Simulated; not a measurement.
**Relaxing an invented YbInO₃ structure**

The calculation used an electronic-structure code, DFT PBE, scalar-relativistic, plane waves, PAW. Cutoff 420 eV, Gaussian smearing, Γ-centred meshes. Cell and atoms relax first on a coarse mesh and then on a finer one. In between, the cell is made exact in the group found at 0.06 Å. In metals the finer mesh still leaves noise of several meV/atom or more. The steps can't lower the symmetry of their start. Collinear spin, starting moments Yb 1.0 μB.

The cell of YbInO₃ is invented: random cell by space group and Wyckoff sites (Pm-3m, No. 221). Lengths were set from tabulated atomic sizes, so they are only a guess.

```cif
data_structure
_symmetry_space_group_name_H-M 'Pm-3m'
_symmetry_Int_Tables_number 221
_cell_length_a 4.4219
_cell_length_b 4.4219
_cell_length_c 4.4219
_cell_angle_alpha 90.000
_cell_angle_beta 90.000
_cell_angle_gamma 90.000
_cell_volume 86.46
loop_
_atom_site_label
_atom_site_type_symbol
_atom_site_symmetry_multiplicity
_atom_site_Wyckoff_symbol
_atom_site_fract_x
_atom_site_fract_y
_atom_site_fract_z
_atom_site_occupancy
Yb1 Yb 1 a 0.00000 0.00000 0.00000 1
In1 In 1 b 0.50000 0.50000 0.50000 1
O1 O 3 c 0.00000 0.50000 0.50000 1
```

The zero of energy is the elements' standard structures at the same level (O₂ as a molecule); no fitted shifts are applied.

Task: Where does the relaxation end?

Result: The symmetry stays Pm-3m (No. 221). The end has the cubic perovskite type. The volume per atom shrinks by 18.7 %, from 17.3 to 14.1 Å³. The shortest distance goes from 2.21 Å (In–O) to 2.06 Å (In–O). The energy falls by about 0.19 eV/atom (the start's value is from the coarse mesh). Conventional cell: a = 4.126 Å. Around Yb lie 12 O at 2.92 Å and 8 In at 3.57 Å; In is surrounded by 6 O at 2.06 Å and 8 Yb at 3.57 Å; O has 2 In at 2.06 Å, 4 Yb at 2.92 Å and 8 O at 2.92 Å.

```cif
data_structure
_symmetry_space_group_name_H-M 'Pm-3m'
_symmetry_Int_Tables_number 221
_cell_length_a 4.1264
_cell_length_b 4.1264
_cell_length_c 4.1264
_cell_angle_alpha 90.000
_cell_angle_beta 90.000
_cell_angle_gamma 90.000
_cell_volume 70.26
loop_
_atom_site_label
_atom_site_type_symbol
_atom_site_symmetry_multiplicity
_atom_site_Wyckoff_symbol
_atom_site_fract_x
_atom_site_fract_y
_atom_site_fract_z
_atom_site_occupancy
Yb1 Yb 1 a 0.00000 0.00000 0.00000 1
In1 In 1 b 0.50000 0.50000 0.50000 1
O1 O 3 c 0.00000 0.50000 0.50000 1
```

Task: Give its energy and gap.

Result: The energy over the elements is −1.65 eV/atom, the gap on the 10×10×10 mesh of the 5-atom cell is 0 eV (a metal) and the net moment per atom is 0.12 μB. The moment by site is Yb 0.5 μB.

It lies below the elements, which doesn't yet make it stable against other compounds or structures.

The last run used collinear spin and Gaussian smearing of 0.10 eV. In such compounds of Yb a zero gap at this level may well be an artefact, since no Hubbard U is applied. Another magnetic order may lie lower. Symmetry constrained the relaxation, so the result can be a saddle point. Site moments count only spheres around the atoms; the net moment includes the space between them.

Wall-clock times with 5 atoms in the input, where recorded: PBE single point, 13 s; PBE cell relaxation (2 runs), 36 to 61 s each. They ran on one thread of Arm Neoverse V2. Launch command: `dft run input.yaml --threads 1 --pin off --max-ram 2048MiB --backend cpu --events-out ev --progress --plain --runs-dir out`. This isn't a like-for-like benchmark. The hosts were shared, so the times are rough. The program was a development build.
